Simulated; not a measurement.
InP:
```cif
data_In2P2
_chemical_formula_sum 'In2 P2'
_space_group_name_H-M_alt 'P63mc'
_space_group_IT_number 186
_space_group_name_Hall 'P 6c -2c'
_cell_length_a 4.16960
_cell_length_b 4.16960
_cell_length_c 6.84561
_cell_angle_alpha 90.000
_cell_angle_beta 90.000
_cell_angle_gamma 120.000
loop_
_atom_site_label
_atom_site_type_symbol
_atom_site_symmetry_multiplicity
_atom_site_Wyckoff_symbol
_atom_site_fract_x
_atom_site_fract_y
_atom_site_fract_z
_atom_site_occupancy
In1 In 2 b 0.33333 0.66667 0.00024 1
P1 P 2 b 0.33333 0.66667 0.37476 1
```

Relaxed with r²SCAN.

Task: Decompose the optical modes at the zone centre into irreducible representations, and say which are infrared and Raman allowed.

Result: Point group 6mm: Γ_opt = A1 + 2B1 + E1 + 2E2. Infrared: A1, E1. Raman: A1, E1, E2.

Task: Assign frequencies (DFPT, the unnamed program at the r²SCAN level (PAW); without the LO–TO term).

Result: E2 54, B1 164, A1 293, E2 298, E1 298, B1 332 cm⁻¹.

Subscripts of B labels follow the axes of the standard setting.

Space group P6_3mc (wurtzite). The workflow started from a Materials Project entry (that database holds measured and hypothetical structures alike); the Crystallography Open Database copy checked does not list it. It is not the phase usual at ambient conditions (space group No. 216). The cell was relaxed with r²SCAN under the symmetry of its start; its stability against distortions is not shown here.

Potentials: the earlier of the program's two PAW sets. The files were generated under PBE; for other functionals the program regenerates the frozen cores, and for LDA and PBEsol the local potential too.
